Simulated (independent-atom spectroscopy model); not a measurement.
Calculated for a thin film: kinematic factor at the mean atomic weight, Rutherford cross section in the laboratory frame with L'Ecuyer screening, area = atoms × cross section. Energy loss, isotope splitting and nuclear resonances are left out, resolution is ideal, and atoms about as light as the ion give no peak. Conditions: 2 MeV ⁷Li ions, scattering angle 120°.

**Question.** Which composition gives this spectrum?

```csv
energy (keV),relative intensity
1330,14.1
1696,100.0
```

In this model the signal per atom, relative to the largest, is 0.211 for the peak at 1330, 1.00 for the peak at 1696.

A. Cr₇Te₈
B. CrTe₂
C. Cr₂Te
D. Cr₂Te₃

**Answer.** D. Assignments: 1330 Cr, 1696 Te. Intensity over signal per atom gives Cr 14.1/0.211 ≈ 67, Te 100.0/1.00 ≈ 100, in the ratio 2 : 3.
